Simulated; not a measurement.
# Calculated with an electronic-structure code: CaZn2P2, vacancy hop by nudged elastic band

Run with:

```bash
dft run input.yaml --threads 4 --pin off --max-ram 8192MiB --backend cpu --events-out ev --progress --plain --runs-dir out
```

input.yaml:

```yaml
crystal:
  lattice:
    - [4.06961614, 7.04878192, 0.0]
    - [-4.069616, 7.04878184, 0.0]
    - [0.0, 0.0, 6.889524]
  atoms:
    - { symbol: Zn, position: [0.16477363, 0.16855257, 0.63414361] }
    - { symbol: Zn, position: [0.33460172, 0.33645267, 0.36609856] }
    - { symbol: P, position: [0.17083899, 0.16546166, 0.26072158] }
    - { symbol: P, position: [0.33518513, 0.33317293, 0.7383678] }
    - { symbol: Ca, position: [-0.00344241, -0.00109355, -0.00019052] }
    - { symbol: Zn, position: [0.16945316, 0.66514119, 0.63329426] }
    - { symbol: Zn, position: [0.32994027, 0.83409056, 0.36899453] }
    - { symbol: P, position: [0.17228269, 0.66130615, 0.26177424] }
    - { symbol: P, position: [0.33000465, 0.83756896, 0.74568807] }
    - { symbol: Ca, position: [0.00244189, 0.49866992, -0.0002158] }
    - { symbol: Zn, position: [0.66634027, 0.16730479, 0.62832384] }
    - { symbol: Zn, position: [0.8324794, 0.3304853, 0.36530069] }
    - { symbol: P, position: [0.66620164, 0.17011763, 0.26215804] }
    - { symbol: P, position: [0.83304942, 0.33505437, 0.74359559] }
    - { symbol: Ca, position: [0.49969782, 0.00152644, -0.00243845] }
    - { symbol: Zn, position: [0.66115361, 0.66690998, 0.63590517] }
    - { symbol: Zn, position: [0.83086246, 0.83373269, 0.36748207] }
    - { symbol: P, position: [0.66160144, 0.66956079, 0.26173198] }
    - { symbol: P, position: [0.83286607, 0.83299824, 0.73731357] }
kpoints:
  mp_grid: { grid: [2, 2, 2] }
magnetization:
  spin_polarized: false
scf:
  occupations: { method: fermi_dirac, width: 0.1 }
hamiltonian:
  pseudopotentials: { kind: paw }
  xc: pbe
basis:
  ecutwfc: 420
neb:
  images: 5
  relax_end_points: true
  climbing: true
  f_tol: 0.1
  max_iterations: 40
  order_check: false
  final_atoms:
    - { symbol: Zn, position: [0.16477363, 0.16855257, 0.63414361] }
    - { symbol: Zn, position: [0.33460172, 0.33645267, 0.36609856] }
    - { symbol: P, position: [0.17083899, 0.16546166, 0.26072158] }
    - { symbol: P, position: [0.33518513, 0.33317293, 0.7383678] }
    - { symbol: Ca, position: [-0.00344241, -0.00109355, -0.00019052] }
    - { symbol: Zn, position: [0.16945316, 0.66514119, 0.63329426] }
    - { symbol: Zn, position: [0.32994027, 0.83409056, 0.36899453] }
    - { symbol: P, position: [0.17228269, 0.66130615, 0.26177424] }
    - { symbol: P, position: [0.33000465, 0.83756896, 0.74568807] }
    - { symbol: Ca, position: [0.00244189, 0.49866992, -0.0002158] }
    - { symbol: Zn, position: [0.66634027, 0.16730479, 0.62832384] }
    - { symbol: Zn, position: [0.8324794, 0.3304853, 0.36530069] }
    - { symbol: P, position: [0.66620164, 0.17011763, 0.26215804] }
    - { symbol: P, position: [0.83304942, 0.33505437, 0.74359559] }
    - { symbol: Ca, position: [0.50523243, 0.49630861, -0.00201538] }
    - { symbol: Zn, position: [0.66115361, 0.66690998, 0.63590517] }
    - { symbol: Zn, position: [0.83086246, 0.83373269, 0.36748207] }
    - { symbol: P, position: [0.66160144, 0.66956079, 0.26173198] }
    - { symbol: P, position: [0.83286607, 0.83299824, 0.73731357] }
```

Origin of the cell: a database entry, scaled a little.

The cell is 2×2×1 cells of CaZn2P2 with one Ca taken out; atom 15 (Ca) hops into the empty site, 4.05 Å away before the end points are relaxed. All atoms were shaken by about 0.02 Å first.

Output (shortened):

```
SCF iter   1: F=—  HF=-38058.012652 eV  Δρ=1.54e-3  dr2=1.36e-2  defer=39
SCF iter   2: F=—  HF=-38058.012427 eV  Δρ=8.01e-4  dr2=2.05e-3  defer=54
SCF iter   3: F=—  HF=-38058.012287 eV  Δρ=6.27e-4  dr2=9.87e-4  defer=54
SCF iter   4: F=—  HF=-38058.011837 eV  Δρ=1.56e-4  dr2=1.20e-4  defer=54
SCF iter   5: F=—  HF=-38058.011805 eV  Δρ=5.01e-5  dr2=8.01e-6  defer=54
SCF iter   6: F=—  HF=-38058.012059 eV  Δρ=8.61e-6  dr2=6.50e-7  defer=54
SCF iter   7: F=-38058.012059 eV  HF=-38058.012059 eV  Δρ=2.64e-6  dr2=3.68e-8
NEB iter   1: max|band force component| = 4.916e0 eV/Å  barrier→ = 4.2361 eV  barrier← = 4.2362 eV  Δτ_max = 0.2000 Å  (59 SCF iters)
NEB iter   2: max|band force component| = 1.572e0 eV/Å  barrier→ = 2.5285 eV  barrier← = 2.5286 eV  Δτ_max = 0.1244 Å  (46 SCF iters)
NEB iter   3: max|band force component| = 4.547e-1 eV/Å  barrier→ = 2.1957 eV  barrier← = 2.1958 eV  CI = image 3  Δτ_max = 0.1083 Å  (36 SCF iters)
NEB iter   4: max|band force component| = 1.302e-1 eV/Å  barrier→ = 2.1160 eV  barrier← = 2.1161 eV  CI = image 3  Δτ_max = 0.0313 Å  (38 SCF iters)
NEB iter   5: max|band force component| = 7.901e-2 eV/Å  barrier→ = 2.1081 eV  barrier← = 2.1082 eV  CI = image 3  Δτ_max = 0.0000 Å  (33 SCF iters)
--- NEB band (7 images, 5 band iterations, 212 SCF iterations, 34 more in tests of the images' electronic states and relaxations of end points) ---
  forward barrier  = 2.108105 eV
  backward barrier = 2.108214 eV
  lagrangian_above_aufbau_ev (what the smearing adds, to first order; not taken off the barriers): saddle image -0.140832 eV, end points -0.128671 and -0.128424 eV
  climbing image's point = of an order that was not read
  energies are F+E_penalty+E_count in eV, relative to image 0
  image     s (Å)  Δ vs image 0  max|band force component| (eV/Å)
      0    0.0000      0.000000                                 —
      1    0.7437      0.449410                          1.867e-2
      2    1.4872      1.468175                          5.236e-2
  *   3    2.2308      2.108105                          7.901e-2
      4    2.9742      1.468443                          5.245e-2
      5    3.7176      0.449819                          1.862e-2
      6    4.4611     -0.000110                                 —
```

The converged band:

| image | path over all atoms (Å) | ΔF (eV) | Ca x | y | z (Å) |
| --- | --- | --- | --- | --- | --- |
| 0 | 0.00 | 0.000 | 2.03 | 3.52 | 0.00 |
| 1 | 0.74 | 0.449 | 1.73 | 4.04 | 0.00 |
| 2 | 1.49 | 1.468 | 1.38 | 4.64 | 0.00 |
| 3 | 2.23 | 2.108 | 1.01 | 5.29 | 0.00 |
| 4 | 2.97 | 1.468 | 0.65 | 5.93 | 0.00 |
| 5 | 3.72 | 0.450 | 0.30 | 6.53 | 0.00 |
| 6 | 4.46 | 0.000 | 0.00 | 7.05 | 0.00 |

Highest image (3), forces in eV/Å:

```xyz
19
Lattice="4.070 7.049 0.000 -4.070 7.049 0.000 0.000 0.000 6.890" Properties=species:S:1:pos:R:3:forces:R:3 pbc="T T T" image=3
Zn   -0.081    2.186    4.310   -0.015   -0.007    0.018
Zn    0.048    4.727    2.575    0.008    0.005   -0.037
P     0.088    2.453    1.707    0.020   -0.028   -0.020
P    -0.324    4.513    4.822    0.030    0.017    0.079
Ca    0.145    0.084    0.009    0.017    0.009   -0.001
Zn   -2.218    5.887    4.310   -0.014   -0.010    0.017
Zn   -1.953    8.271    2.443    0.006    0.004   -0.011
P    -1.902    5.899    1.707   -0.014    0.031   -0.020
P    -2.125    8.172    4.941    0.019    0.011    0.005
Ca   -2.184    3.438   -0.003   -0.017   -0.010    0.001
Zn    1.982    5.844    4.321   -0.009   -0.005    0.037
Zn    2.111    8.386    2.585    0.015    0.007   -0.017
P     2.354    6.059    2.074   -0.029   -0.017   -0.079
P     1.942    8.118    5.188   -0.020    0.028    0.020
Ca    1.015    5.286    0.003    0.000    0.000    0.000
Zn   -0.086    9.349    4.452   -0.006   -0.004    0.011
Zn    0.178   11.733    2.585    0.014    0.009   -0.018
P     0.085    9.448    1.955   -0.019   -0.011   -0.004
P    -0.138   11.721    5.188    0.014   -0.031    0.020
```

Barrier of this path: 2.11 eV forwards, 2.11 eV backwards, after 5 band iterations.

Caveats: the k mesh is coarse if the cell is a metal; a small cell with a neutral vacancy and no spin, whose shape can make like sites unlike; the cell is held at a rescaled volume, and strain moves barriers; the hop was drawn among near neighbours and need not be the easiest path; few images and a loose tolerance, and neither the top nor the ends were tested for their order.

It ran for 4.3 min on 4 threads of Arm Neoverse V1, on a shared host, peak memory 2.4 GiB, from the program's own first density.
